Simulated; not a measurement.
**How far is this SnCl from the hull?**

Level of theory: DFT PBE, scalar-relativistic, plane waves, PAW. Settings: cutoff 420 eV, Γ-centred meshes spaced at most about 0.3 Å⁻¹, and about 0.25 Å⁻¹ or finer for metals (2π included), Gaussian smearing. No spin polarisation.

The zero of energy is the elements' standard structures at the same level (Cl₂ as a molecule); no fitted shifts are applied. The references include grey tin.

These are static total energies at zero pressure. No dispersion correction is applied, so the spacing and binding between layers, chains or molecules are poorly described (SnCl2 Pnma). In SnCl Pmmm an odd number of electrons in the primitive cell allows no gap without spin; a larger cell or a magnetic state could open one.

The competitors are the elements and 3 reference phases of this chemical system (from databases or known types: SnCl, SnCl2, SnCl4), relaxed at the same level; other known phases may be missing.

The candidate was reached from: random cell.

```cif
data_structure
_symmetry_space_group_name_H-M 'P 1'
_symmetry_Int_Tables_number 1
_cell_length_a 3.3420
_cell_length_b 3.5711
_cell_length_c 4.6801
_cell_angle_alpha 90.000
_cell_angle_beta 90.000
_cell_angle_gamma 90.000
_cell_volume 55.86
loop_
_atom_site_label
_atom_site_type_symbol
_atom_site_fract_x
_atom_site_fract_y
_atom_site_fract_z
_atom_site_occupancy
Sn1 Sn 0.50000 0.50000 0.00000 1
Cl1 Cl 0.50000 0.00000 0.50000 1
```

The lowest competing mixture at this composition:

| phase | space group | source | share of atoms | ΔE_f (eV/atom) |
| --- | --- | --- | --- | --- |
| Sn | - | element | 0.2500 | 0.000 |
| SnCl2 | Pnma (No. 62) | Materials Project | 0.7500 | -1.047 |

Problem. What are the hull's energy here, the candidate's formation energy and its margin?

Solution. The hull lies at -0.785 eV/atom, the weighted sum of the last column. The candidate has -0.534 eV/atom, which is 0.25 eV/atom above it. The candidate matches no cell in the subsets of the Crystallography Open Database and the Materials Project at hand. A phase this far over the hull is unlikely to be made.
